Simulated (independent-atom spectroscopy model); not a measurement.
**Microprobe k-ratios of SrPd**

Material: SrPd, density 5.911 g/cm³ (from a DFT-relaxed cell). Simulated microprobe data: single-scattering Monte Carlo (8000 tracks, Dirac elastic cross sections, Joy-Luo stopping), k-ratios against notional pure-element standards, absorption on the way out, no fluorescence or Coster-Kronig feeding. H to Be give no line.

Beam 15 keV at normal incidence, take-off angle 52.5°.

```
 line  mass share (%)  k-ratio  k / mass fraction  escaping fraction  mean depth (nm)
Sr Lα            45.2    0.423               0.94               0.77              300
Pd Lα            54.8    0.494               0.90               0.81              280
```

Run: 0.66 s of CPU time on 1 thread of Intel(R) Xeon(R) Processor @ 2.60GHz (shared host), peak memory 0.87 GiB. The time includes the standards where they had not yet been cached.
